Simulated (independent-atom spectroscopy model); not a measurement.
Calculated: angle-resolved photoelectron peak ratio of a uniform film on a substrate, with effective attenuation lengths from TPP-2M inelastic mean free paths (nominal band gaps) corrected for elastic scattering by the single-scattering albedo, Dirac-Hartree-Slater cross sections, magic-angle geometry in the dipole approximation. Angles are from the surface normal. Film InSb (5.41 g/cm³) on SiO₂ (2.2 g/cm³), photon energy 5414.7 eV, peaks Sb 2p3/2 (film) and Si 1s (substrate).

Attenuation lengths: 2.52 nm for the film peak in the film, 6.19 nm for the substrate peak in the film and 8.08 nm in the substrate.

Task: The model is R = R∞·[1 − exp(−d/(L_f cos θ))]/exp(−d/(L_s cos θ)), with L_f and L_s the lengths of the film and substrate peaks in the film, and R∞ = 1.395 the ratio of the two bulk signals. How thick is the film?

| emission angle (°) | film/substrate ratio |
| --- | --- |
| 0 | 8.14 |
| 10 | 8.38 |
| 20 | 9.16 |
| 30 | 10.8 |
| 40 | 14.1 |
| 45 | 17.2 |
| 50 | 22.1 |
| 55 | 30.9 |

Result: d = 11 nm. At normal emission 1 − exp(−d/L_f) = 0.987 and exp(−d/L_s) = 0.169, which gives R ≈ 8.14.
